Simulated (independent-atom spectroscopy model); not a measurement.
X-ray reflectivity of V / Si / SiC / TiO₂ / InP

Simulated: specular X-ray reflectivity by Parratt recursion with Névot-Croce roughness and Henke factors; no beam divergence or background; θ is the grazing angle of incidence, not 2θ. Photon energy 17479.3 eV; layers from the top.

```tsv
layer	density (g/cm³)	thickness (nm)	roughness of its top (nm)
V	5.79	2.45	0.14
Si	2.26	3.38	0.82
SiC	2.76	5.44	0.12
TiO₂	3.93	29.1	0.29
InP	4.81	substrate	0.37
```

| θ (°) | log₁₀ R |
| --- | --- |
| 0.06 | -0.01 |
| 0.07 | -0.01 |
| 0.08 | -0.01 |
| 0.09 | -0.02 |
| 0.1 | -0.02 |
| 0.11 | -0.03 |
| 0.12 | -0.04 |
| 0.13 | -0.22 |
| 0.14 | -1.44 |
| 0.15 | -1.31 |
| 0.16 | -1.15 |
| 0.17 | -1.36 |
| 0.18 | -1.31 |
| 0.19 | -1.23 |
| 0.2 | -1.33 |
| 0.21 | -1.51 |
| 0.22 | -1.58 |
| 0.23 | -1.59 |
| 0.24 | -1.69 |
| 0.25 | -1.88 |
| 0.26 | -2.00 |
| 0.27 | -1.99 |
| 0.28 | -2.01 |
| 0.29 | -2.10 |
| 0.3 | -2.18 |
| 0.31 | -2.14 |
| 0.32 | -2.09 |
| 0.33 | -2.10 |
| 0.34 | -2.16 |
| 0.35 | -2.21 |
| 0.36 | -2.20 |
| 0.37 | -2.20 |
| 0.38 | -2.26 |
| 0.39 | -2.36 |
| 0.4 | -2.46 |
| 0.41 | -2.51 |
| 0.42 | -2.55 |
| 0.43 | -2.65 |
| 0.44 | -2.80 |
| 0.45 | -2.92 |

The reflectivity stays below one half from 0.14° on. Away from its ends the grid shows 3 minima deeper than 0.02 in log₁₀ R, and log₁₀ R is -2.9 at 0.45°.
